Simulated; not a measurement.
**Li₃ZrO: competing structures**

Method: DFT PBE, scalar-relativistic, plane waves, PAW. All cells share a 420 eV cutoff and Γ-centred k meshes spaced at most about 0.3 Å⁻¹ (about 0.25 or finer for metals, 2π included). No spin polarisation.

Formation energies are uncorrected and refer to the elements' standard structures at the same level (O₂ as a molecule).

All energies are static (0 K, no zero-point motion). Larger cells and other orderings weren't all tried, so the list isn't exhaustive. A magnetic state wasn't ruled out in cells without spin, among them Pmmm.

Invented guesses were relaxed alike, and ends that match in structure were merged. ΔE counts from the first row. Coordination counts Li or Zr atoms around O (for each partner element, those within 1.25 times its shortest distance or 1.15 times the sum of covalent radii, where it is the nearest in units of that sum or under 1.3; a plus sign parts groups by distance over the sum of covalent radii). The ends were matched against large subsets of the Crystallography Open Database and the Materials Project, so a missing match doesn't prove that a structure is unreported.

```json
{"#": "1", "reached from": "a cell proposed by chemical analogy", "type and space group": "P-3m1 (No. 164)", "atoms": "10", "Å³/atom": "17.7", "coordination": "O 6", "ΔE (meV/atom)": "0", "gap on mesh (eV)": "0.00", "in databases": "no match"}
{"#": "2", "reached from": "a cell proposed by chemical analogy", "type and space group": "P4/nmm (No. 129)", "atoms": "10", "Å³/atom": "15.7", "coordination": "O 6", "ΔE (meV/atom)": "196", "gap on mesh (eV)": "0.00", "in databases": "no match"}
{"#": "3", "reached from": "random cell", "type and space group": "Pmmm (No. 47)", "atoms": "5", "Å³/atom": "15.7", "coordination": "O 2+4", "ΔE (meV/atom)": "215", "gap on mesh (eV)": "0.00", "in databases": "no match"}
```

The lowest: Space group P-3m1 (No. 164), trigonal, a = 3.170 Å, c = 20.348 Å. Li on its first site is surrounded by 3 O at 2.07 Å, 3 Zr at 2.98 Å, 6 Li at 3.17 Å and 3 Li at 3.45 Å; Li on its second site is surrounded by 9 Li at 3.04–3.17 Å and 3 Li at 3.45 Å; around Li on its third site lie 12 Li at 3.03–3.17 Å; around Zr lie 3 O at 2.30 Å, 3 Li at 2.98 Å and 9 Zr at 3.11–3.17 Å; around O lie 3 Li at 2.07 Å and 3 Zr at 2.30 Å. Its energy over the elements is −1.03 eV/atom. Whether it is stable depends on the other phases of the system, which aren't compared here. An observed structure of this formula, if there is one, may be missing.

```cif
data_structure
_symmetry_space_group_name_H-M 'P-3m1'
_symmetry_Int_Tables_number 164
_cell_length_a 3.1701
_cell_length_b 3.1701
_cell_length_c 20.3478
_cell_angle_alpha 90.000
_cell_angle_beta 90.000
_cell_angle_gamma 120.000
_cell_volume 177.09
loop_
_atom_site_label
_atom_site_type_symbol
_atom_site_symmetry_multiplicity
_atom_site_Wyckoff_symbol
_atom_site_fract_x
_atom_site_fract_y
_atom_site_fract_z
_atom_site_occupancy
Li1 Li 2 d 0.66667 0.33333 0.17734 1
Li2 Li 2 d 0.33333 0.66667 0.32107 1
Li3 Li 2 d 0.66667 0.33333 0.44065 1
Zr1 Zr 2 d 0.33333 0.66667 0.06176 1
O1 O 2 c 0.00000 0.00000 0.12985 1
```

The second: Space group P4/nmm (No. 129), tetragonal, a = 3.227 Å, c = 15.063 Å. Li on a site of symmetry -4m2 has 4 Li at 2.28 Å and 4 Li at 2.96 Å; Li on a site of symmetry 4mm has 1 O at 1.96 Å, 4 Li at 2.92 Å and 4 Zr at 3.13 Å; Zr is surrounded by 5 O at 2.29–2.38 Å, 4 Li at 3.13 Å and 8 Zr at 3.17–3.23 Å; O is surrounded by 1 Li at 1.96 Å and 5 Zr at 2.29–2.38 Å; 1 more site not described. Counting Li or Zr atoms around O, the first and the second both have O 6. Cells relaxed within their symmetry can be saddle points.

```
Li Zr O
1.0
     3.22722    0.00000    0.00000
     0.00000    3.22722    0.00000
     0.00000    0.00000   15.06280
Li Zr O
6 2 2
Direct
  0.50000 0.50000 0.50000
  0.00000 0.00000 0.50000
  0.50000 0.00000 0.21495
  0.00000 0.50000 0.78505
  0.50000 0.00000 0.66438
  0.00000 0.50000 0.33562
  0.50000 0.00000 0.92680
  0.00000 0.50000 0.07319
  0.50000 0.00000 0.08506
  0.00000 0.50000 0.91494
```

Some types were kept out of the candidates beforehand, so the set may lack a known form.
